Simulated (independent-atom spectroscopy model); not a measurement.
Microprobe k-ratios of ScCu₂O₄

Material: ScCu₂O₄, density 5.654 g/cm³ (from a DFT-relaxed cell). Simulated microprobe data: single-scattering Monte Carlo (8000 tracks, Dirac elastic cross sections, Joy-Luo stopping), k-ratios against notional pure-element standards, absorption on the way out, no fluorescence or Coster-Kronig feeding. H to Be give no line. Absorption of lines under 1 keV comes from tables that are poor there, so their k-ratios are uncertain by tens of per cent; lines near an edge of the matrix are ill-defined too.

Beam 15 keV at normal incidence, take-off angle 40°.

```csv
line,mass share (%),k-ratio,k / mass fraction,escaping fraction,mean depth (nm)
Sc Kα,19.0,0.179,0.94,0.95,270
Cu Kα,53.8,0.484,0.90,0.99,190
O Kα,27.1,0.106,0.39,0.23,340
```

Run: 0.59 s of CPU time on 1 thread of Intel(R) Xeon(R) Processor @ 2.60GHz (shared host), peak memory 0.87 GiB. The time includes the standards where they had not yet been cached.
